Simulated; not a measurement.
# Lu₂TaGaO₆: single run

input.yaml:

```yaml
crystal:
  lattice:
    - [0.0, 10.2075445, 0.0]
    - [10.2075445, 0.0, 0.0]
    - [5.10377225, 5.10377225, -7.22706283]
  atoms:
    - { symbol: Lu, position: [0.75, 0.25, 0.5] }
    - { symbol: Lu, position: [0.25, 0.75, 0.5] }
    - { symbol: Ga, position: [0.0, 0.0, 0.0] }
    - { symbol: Ta, position: [0.5, 0.5, 0.0] }
    - { symbol: O, position: [0.2499, 0.2499, 0.5002] }
    - { symbol: O, position: [0.7501, 0.7501, 0.4998] }
    - { symbol: O, position: [0.2327, 0.2671, 0.0] }
    - { symbol: O, position: [0.2671, 0.7673, 0.0] }
    - { symbol: O, position: [0.7673, 0.7329, 0.0] }
    - { symbol: O, position: [0.7329, 0.2327, 0.0] }
  symmetry: { tolerance: 0.0003 }
kpoints:
  mp_grid: { grid: [5, 5, 5], shift: [0, 0, 0] }
magnetization:
  spin_polarized: false
scf:
  occupations: { method: cold, width: 0.0157 }
  max_iter: 100
hamiltonian:
  pseudopotentials: { kind: paw }
  xc: r2scan
basis:
  ecutwfc: 500
output:
  forces: true
  stress: true
  eigenvalues: true
```

Run with:

```bash
dft run input.yaml --threads 1 --pin off --max-ram 2560MiB --backend cpu --events-out ev --progress --plain --runs-dir out
```

Origin of the cell: a known structure type with other elements, at an estimated volume, so it need not be a known compound.

Output (shortened):

```
SCF iter   1: F=—  HF=-46592.822945 eV  Δρ=7.57e-2  dr2=1.81e2  dr2_τ=4.87e0
SCF iter   2: F=—  HF=-46641.397107 eV  S|Δr|=    0.00e0  Δρ=2.30e-1  dr2=1.31e3  dr2_τ=4.83e1  defer=63  recentre
SCF iter   3: F=—  HF=-46589.439353 eV  S|Δr|=    0.00e0  Δρ=4.45e-2  dr2=4.61e1  dr2_τ=4.37e0  defer=84
SCF iter   4: F=—  HF=-46587.090988 eV  S|Δr|=   9.90e-5  Δρ=3.61e-2  dr2=4.55e1  dr2_τ=9.35e-1  defer=21
[… 22 lines left out …]
SCF iter  27: F=—  HF=-46581.726840 eV  S|Δr|=    0.00e0  Δρ=3.18e-5  dr2=1.22e-5  dr2_τ=2.91e-7  defer=84
SCF iter  28: F=—  HF=-46581.726840 eV  S|Δr|=    0.00e0  Δρ=6.68e-6  dr2=2.09e-7  dr2_τ=9.71e-9  defer=84
SCF iter  29: F=—  HF=-46581.726840 eV  S|Δr|=    0.00e0  Δρ=4.54e-6  dr2=3.38e-7  dr2_τ=1.47e-8
SCF iter  30: F=—  HF=-46581.726840 eV  S|Δr|=    0.00e0  Δρ=7.99e-6  dr2=8.88e-7  dr2_τ=3.64e-8  recentre
```

Q: Why did it fail?

A: It holds a lattice typed in bohr: `crystal.lattice` scaled. The calculation hadn't finished when its time ran out.

The run took 6.4 min on 1 thread of Intel(R) Xeon(R) Platinum 8488C (Sapphire Rapids) (shared host), peak memory 2 GiB, from the program's own first density.
